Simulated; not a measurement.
## TbZn: a bulk modulus from differences

The cell was reached from a generator's guess, though it ends in a space group that the part of the Crystallography Open Database at hand lists for this formula.

These are results of an electronic-structure code, DFT PBE, scalar-relativistic, plane waves, PAW, and for the lanthanide a 4f-in-core norm-conserving potential, not measurements. Settings of the last relaxation (2-atom cell): 690 eV, 12×12×12 k points, Gaussian smearing of 0.10 eV, no spin polarisation.

```
Tb Zn
1.0
     3.57205    0.00000    0.00000
     0.00000    3.57205    0.00000
     0.00000    0.00000    3.57205
Tb Zn
1 1
Direct
  0.50000 0.50000 0.50000
  0.00000 0.00000 0.00000
```

The cell was set to several volumes, with shape and atoms relaxed at each where symmetry leaves them free. Pressure is positive in compression, and energies count from the lowest row. No row has a gap on its mesh.

```tsv
row	V (Å³/atom)	P (GPa)	ΔE (meV/atom)
1	20.054	10.21	78.0
2	20.738	7.05	41.3
3	21.421	?	?
4	22.105	2.00	4.0
5	22.789	0.00	0.0
6	23.472	-1.71	3.9
7	24.156	-3.17	14.5
8	25.068	-4.80	37.5
```

Question: Find B = −V·ΔP/ΔV from rows 4 and 6 and from rows 1 and 2, and from the two its slope B′ and its value B0 at zero pressure.

Answer: Rows 4 and 6 give −(22.105 + 23.472)/2 × (-1.71 − (2.00))/(23.472 − 22.105) = 61.8 GPa at a mean pressure of 0.15 GPa. Rows 1 and 2 give −(20.054 + 20.738)/2 × (7.05 − (10.21))/(20.738 − 20.054) = 94.2 GPa at a mean pressure of 8.63 GPa. So B′ = (94.2 − 61.8)/(8.63 − (0.15)) = 3.82 and B0 = 61.8 − 3.82 × (0.15) = 61.2 GPa. A third-order Birch–Murnaghan fit to all the energies gives B0 = 61.6 GPa and B′ = 4.2.

Question: Estimate the pressure and energy of row 3.

Answer: From row 5, V0 = 22.789 × (1 + (0.00)/61.2) = 22.789 Å³/atom. Murnaghan's form P = (B0/B′)·[(V0/V)^B′ − 1] gives (61.2/3.82) × [(22.789/21.421)^3.82 − 1] = 4.27 GPa; the computed pressure is 4.33 GPa, so the estimate is off by -0.06 GPa. The work of compression from row 4, with the mean of the two pressures, gives ΔE = 4.0 + (4.27 + 2.00)/2 × (22.105 − 21.421)/160.2 × 1000 = 17.4 meV/atom (1 eV/Å³ = 160.2 GPa); the computed value is 17.2 meV/atom.

All volumes keep the k mesh of the relaxed cell. A later test with randomly moved atoms came back to the same energy, though modes that don't fit the test's cell weren't probed.

The lanthanide is trivalent by construction, without f bands, f moments or other valences.

Wall time of the runs with 2 atoms in the input, where recorded: PBE single point (7 runs), 14 to 22 s each; PBE cell relaxation (2 runs), 32 to 86 s each. They ran on one thread of Intel Xeon at 2.5 GHz (Skylake/Cascade Lake). Launch command: `dft run input.yaml --threads 1 --pin off --max-ram 2816MiB --backend cpu --events-out ev --progress --plain --runs-dir out`. The times give a sense of scale, and aren't a controlled comparison. The hosts were shared with other jobs. The program was a development build.
